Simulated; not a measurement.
GaCo:
```cif
data_CoGa
_chemical_formula_sum 'Co1 Ga1'
_space_group_name_H-M_alt 'Pm-3m'
_space_group_IT_number 221
_space_group_name_Hall '-P 4 2 3'
_cell_length_a 2.83996
_cell_length_b 2.83996
_cell_length_c 2.83996
_cell_angle_alpha 90.000
_cell_angle_beta 90.000
_cell_angle_gamma 90.000
loop_
_atom_site_label
_atom_site_type_symbol
_atom_site_symmetry_multiplicity
_atom_site_Wyckoff_symbol
_atom_site_fract_x
_atom_site_fract_y
_atom_site_fract_z
_atom_site_occupancy
Co1 Co 1 a 0.00000 0.00000 0.00000 1
Ga1 Ga 1 b 0.50000 0.50000 0.50000 1
```

Relaxed with DFT-PBEsol with PAW potentials. Indices refer to the conventional cell of Pm-3m, a = b = c = 2.8400 Å, α = β = γ = 90.00°.

**Question.** Simulate the powder diffraction pattern (neutron, λ = 1.5401 Å; lines above 1 %) up to 2θ = 90°.

**Answer.** Simulated powder pattern, neutron, λ = 1.5401 Å (kinematic, ideal powder, no thermal factors, coherent scattering alone; the 30 strongest lines at most, above 1 %, up to 2θ = 90°):

```json
[
 {"2θ (°)": "31.47", "d (Å)": "2.840", "I/Imax (%)": "23", "hkl": "(100)"},
 {"2θ (°)": "45.10", "d (Å)": "2.008", "I/Imax (%)": "100", "hkl": "(110)"},
 {"2θ (°)": "56.02", "d (Å)": "1.640", "I/Imax (%)": "11", "hkl": "(111)"},
 {"2θ (°)": "65.68", "d (Å)": "1.420", "I/Imax (%)": "27", "hkl": "(200)"},
 {"2θ (°)": "74.65", "d (Å)": "1.270", "I/Imax (%)": "22", "hkl": "(210)"},
 {"2θ (°)": "83.24", "d (Å)": "1.159", "I/Imax (%)": "82", "hkl": "(211)"}
]
```

The PBEsol relaxation kept the symmetry of its start; of distortions, only those at the zone centre were tested. The workflow began spin-polarised and lost its moments.

Potentials: the later of the program's two PAW sets.
